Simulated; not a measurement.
**Question.** Each is relaxed and computed with DFT-PBE with PAW potentials. Which is the only metal?
A) NbN, I4_1md (Nb on 4a, N on 4a)
B) MoP, I4_1md (Mo on 4a, P on 4a)
C) GaP, zinc blende
D) MoSe2, P6_3/mmc (Mo on 2c, Se on 4f)

**Answer.** B, MoP, I4_1md (Mo on 4a, P on 4a). MoP: metal; NbN: gap 0.32 eV (indirect); GaP: gap 1.58 eV (direct in this PBE calculation, whereas the real crystal's gap is indirect); MoSe2: gap 1.42 eV (too large for the bulk at this level, as the layers drifted apart without a dispersion correction). Constructed cells (a structure type filled with these elements, in neither database checked): MoP, I4_1md (Mo on 4a, P on 4a); NbN, I4_1md (Nb on 4a, N on 4a). Not the usual ambient phase: MoP, I4_1md (Mo on 4a, P on 4a); NbN, I4_1md (Nb on 4a, N on 4a). Relaxed far from the usual cell of the phase: MoSe2, P6_3/mmc (Mo on 2c, Se on 4f). Weakly bound layers, chains or molecules computed without a dispersion correction, so cells and soft constants are ill determined: MoSe2, P6_3/mmc (Mo on 2c, Se on 4f). All cells were relaxed under the symmetry of their starts (and spin orders); stability against distortions was not tested throughout. Rows with no word on spin ran without spin polarisation. Scalar-relativistic: spin–orbit coupling is off unless named, which matters more the heavier the elements.

Potentials: the later of the program's two PAW sets.
